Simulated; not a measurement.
YOF:
```
YOF
1.0
    3.77060     0.00000     0.00000
    0.00000     3.77060     0.00000
    0.00000     0.00000     5.35491
Y O F
2 2 2
Cartesian
  1.88530   0.00000   3.81899
  0.00000   1.88530   1.53592
  0.00000   0.00000   2.67745
  1.88530   1.88530   2.67745
  1.88530   1.88530   0.00000
  0.00000   0.00000   0.00000
```

This is the LDA-relaxed structure.

Problem. All from the unnamed program at the LDA level (PAW), unless another level is named. Estimate the Born charges (a third of the trace).

Solution. Y +3.71, O -2.32, F -1.39 e.

Problem. Next, the electronic dielectric constant ε∞ (DFPT)?

Solution. 3.64 (xx = yy), 3.16 (zz).

Space group P4/nmm. The workflow started from a Materials Project entry (that database holds measured and hypothetical structures alike); the Crystallography Open Database copy checked does not list it. COD files the formula under space group No. 166, so this cell is another polymorph or a model. Its standing as an ambient phase is unchecked. The LDA relaxation kept the symmetry of its start; phonons on a q-mesh show no instability. The run is not spin-polarised. Spin–orbit coupling is left out wherever it is not named.

Potentials: the later of the program's two PAW sets.
